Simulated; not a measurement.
With LDA (plane waves, PAW), MoN in the hexagonal phase (P-6m2; Mo on 1a, N on 1f) relaxes to a = 2.831 Å, c = 2.806 Å. Mo has 6 nearest neighbours from 2.15 Å (trigonal prismatic); N has 6 nearest neighbours from 2.15 Å (trigonal prismatic). Against the elements it lies at -0.67 eV/atom, with no fitted shifts.

Electronic character: metallic (no gap).

An equation-of-state fit gives a bulk modulus of 3930 kbar. The relaxed-ion elastic constants in GPa are C11 = 674, C12 = 202, C13 = 257, C33 = 813, C44 = 140. The elastic constants imply a Debye temperature near 705 K. The highest mode at Γ lies at 521 cm⁻¹.

The workflow started from a Materials Project entry (that database holds measured and hypothetical structures alike); the Crystallography Open Database copy checked does not list it. COD files the formula under space group No. 186, so this cell is another polymorph or a model. Whether it is the stable phase at ambient conditions was not checked. Symmetry was held in the LDA relaxation; of distortions, only those at the zone centre were tested. The run is not spin-polarised. With an odd number of electrons in the cell and no spin polarisation, the count alone makes it a metal. As this level gives no gap, shear constants depend on the k-mesh and smearing (Fermi–Dirac, 0.1 eV here). As this level gives no gap, phonon frequencies hold no LO–TO term and depend on the k-mesh and smearing (Fermi–Dirac, 0.1 eV here). On the denser mesh and wider smearing of the elastic run this cell carries a stress of 0.5 GPa. The references are the lowest solids computed at this level, not always the standard phases (solids in place of the gases). Scalar-relativistic: spin–orbit coupling is off unless named, which matters more the heavier the elements.

Potentials: the earlier of the program's two PAW sets. The files were generated under PBE; for other functionals the program regenerates the frozen cores, and for LDA and PBEsol the local potential too.
